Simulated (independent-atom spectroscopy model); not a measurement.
# InNi₃N: ion backscattering

Material: InNi₃N, density 8.943 g/cm³ (from a DFT-relaxed cell). Simulated ion backscattering from a thin film (Rutherford cross sections with L'Ecuyer screening, mean atomic weights, no energy loss or resonances); ideal resolution, and atoms about as light as the ion give no peak.

Conditions: 2 MeV ⁷Li ions, scattering angle 165°.

```csv
energy (keV),assignment,relative intensity,kinematic factor,cross section (b/sr)
229,N,1.2,0.1144,0.0843
1247,Ni,96.6,0.6236,2.28
1572,In,100.0,0.7862,7.09
```
